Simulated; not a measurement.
A starting guess for NbSi$_{2}$:

```
CELL_PARAMETERS angstrom
      4.72649     0.00000     0.00000
     -2.36324     4.09326     0.00000
      0.00000     0.00000     6.79796
ATOMIC_POSITIONS crystal
  Nb 0.50000 0.00000 0.00000
  Nb 0.50000 0.50000 0.33333
  Nb 0.00000 0.50000 0.66667
  Si 0.16559 0.33118 0.00000
  Si 0.83441 0.16559 0.33333
  Si 0.66882 0.83441 0.66667
  Si 0.83441 0.66882 0.00000
  Si 0.16559 0.83441 0.33333
  Si 0.33118 0.16559 0.66667
```

**Question.** What pressure and largest force component does r²SCAN (plane waves, PAW) find here?

**Answer.** -1.3 GPa and 0.50 eV/Å.

**Question.** Cell and atoms are relaxed under the start's symmetry. What changes?

**Answer.** The volume shrinks by 0.4 % and the energy changes by -28 meV/atom; space group P6_222. Structure at the end of this first relaxation, on a coarse k-mesh:
```
CELL_PARAMETERS angstrom
      4.79086     0.00000     0.00000
     -2.39543     4.14901     0.00000
      0.00000     0.00000     6.58964
ATOMIC_POSITIONS crystal
  Nb 0.50000 0.00000 0.00000
  Nb 0.50000 0.50000 0.33333
  Nb 0.00000 0.50000 0.66667
  Si 0.15883 0.31767 0.00000
  Si 0.84117 0.15883 0.33333
  Si 0.68233 0.84117 0.66667
  Si 0.84117 0.68233 0.00000
  Si 0.15883 0.84117 0.33333
  Si 0.31767 0.15883 0.66667
```

The r²SCAN relaxation kept the symmetry of its start. The run is not spin-polarised.

Potentials: the later of the program's two PAW sets.
